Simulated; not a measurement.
## Calculated with an electronic-structure code: LaS, settings compared

input.yaml:

```yaml
crystal:
  lattice:
    - [0.0, 2.94193, 2.94193]
    - [2.94193, 0.0, 2.94193]
    - [2.94193, 2.94193, 0.0]
  atoms:
    - { symbol: La, position: [0.0, 0.0, 0.0] }
    - { symbol: S, position: [0.5, 0.5, 0.5] }
  symmetry: { tolerance: 0.0003 }
kpoints:
  mp_grid: { grid: [5, 5, 5], shift: [0, 0, 0] }
magnetization:
  spin_polarized: false
scf:
  occupations: { method: fermi_dirac }
hamiltonian:
  pseudopotentials: { kind: paw }
  xc: pbe
basis:
  ecutwfc: 420
output:
  forces: true
  stress: true
  eigenvalues: true
```

Run with:

```bash
dft run input.yaml --threads 1 --pin off --max-ram 2560MiB --backend cpu --events-out ev --progress --plain --runs-dir out
```

Origin of the cell: a known structure type with other elements, at an estimated volume, so it need not be a known compound.

The smearing width isn't typed, so it takes its default of 0.1 eV.

Output of this run (shortened):

```
SCF iter   1: F=—  HF=-7156.535276 eV  Δρ=1.19e-3  dr2=6.17e-4
SCF iter   2: F=—  HF=-7156.534423 eV  Δρ=6.12e-4  dr2=1.54e-4
SCF iter   3: F=—  HF=-7156.534534 eV  Δρ=1.74e-4  dr2=1.67e-5
SCF iter   4: F=—  HF=-7156.534541 eV  Δρ=6.57e-5  dr2=2.67e-6
SCF iter   5: F=-7156.534543 eV  HF=-7156.534543 eV  Δρ=1.32e-5  dr2=6.26e-8
SCF iter   6: F=-7156.534543 eV  HF=-7156.534543 eV  Δρ=2.78e-6  dr2=3.33e-9
SCF 1 converged in 6 iterations: F = -7156.534543 eV  dr2 = 3.33e-9
SCF converged after 6 iterations
Free energy (F): -7156.534543 eV
Harris-Foulkes:  -7156.534543 eV  (|F-HF|=9.60e-10)
Internal energy: -7156.497662 eV  (E = F + TS)
E sigma→0 (E₀):  -7156.516102 eV
Entropy (-TS):   -0.036880 eV (-18.440 meV/atom)
Fermi energy:    11.502242 eV
--- Per-component energies (eV) ---
  E_band       = -24.244049
  E_kinetic    = 300.498584
  E_local      = -396.043387  (includes V_loc(G=0)·N_el)
  E_nonlocal   = 124.777020
  E_hartree    = 126.323008
  E_xc         = -237.586434
  E_vxc        = -236.594838  (∫ρ·V_xc dr)
  E_paw        = -6017.633502  (= ΣΔE_a)
  E_vpaw       = -69.527845  (= ΣTr[D̂ρ^β])
  E_aug_tail   = 0.000001  (compensation charges beyond the density's cutoff)
  E_ewald      = -1056.832951
  E_smearing   = -0.036880  (= −TS)
  Σ components = -7156.534543   (vs F -7156.534543, Δ=0.00e0)
--- Forces (eV/Å), atoms counted from 1 ---
  atom   1  La    -0.000000    -0.000000     0.000000
  atom   2  S      0.000000    -0.000000    -0.000000
  max |Σ_I F_I| component: 0.0 eV/Å
--- Stress (GPa, compression-positive) ---
       -0.031436       0.000000       0.000000
        0.000000      -0.031436      -0.000000
        0.000000      -0.000000      -0.031436
  P = ⅓ Tr σ = -0.0314 GPa (-0.314 kbar)
```

The same input was run again with these changes:

1. `basis.ecutwfc` 420 → "500 eV"; `scf.initial_density.chi_scale` default → 0.1; `scf.algorithm` default → direct_min
2. `accuracy` default → low; `kpoints.mp_grid.shift` [0, 0, 0] → [0.5, 0.5, 0.5]
3. `scf.occupations.width` default → 0.3; `scf.mixing.algorithm` default → msr1; `scf.mixing.beta` default → 0.1; `hamiltonian.hubbard` default → { sites: [{ species: La, l: f, u_eff: 6.0 }], double_counting: fll }
4. `scf.eigensolver.kind` default → davidson

```
 run        end  SCF iterations  P (GPa)  max force component (eV/Å)  gap on mesh (eV)  moment (μB)  ΔE(σ→0) (meV/atom)
base  converged               6    -0.03                       0.000                 –            –                   0
   1  converged               6    -0.03                       0.000                 –            –               -0.24
   2  converged               6    -0.02                       0.000                 –            –                3.77
   3  converged               7     1.84                       0.000                 –            –                   –
   4  converged               6    -0.03                       0.000                 –            –                0.00
```

Energies are compared only where functional, datasets, charge and starting cell are the same.


Caveats of the base run: no moments, though an odd count or open d shells may carry them; no spin-orbit coupling, though heavy elements are present; the k mesh is coarse if the cell is a metal.

Run 2: the k mesh keeps only part of the crystal's symmetry.
Run 3: wide smearing.

Time of the base run: 1.3 s of wall time on 1 CPU thread(s) of a shared host, from the program's own first density.
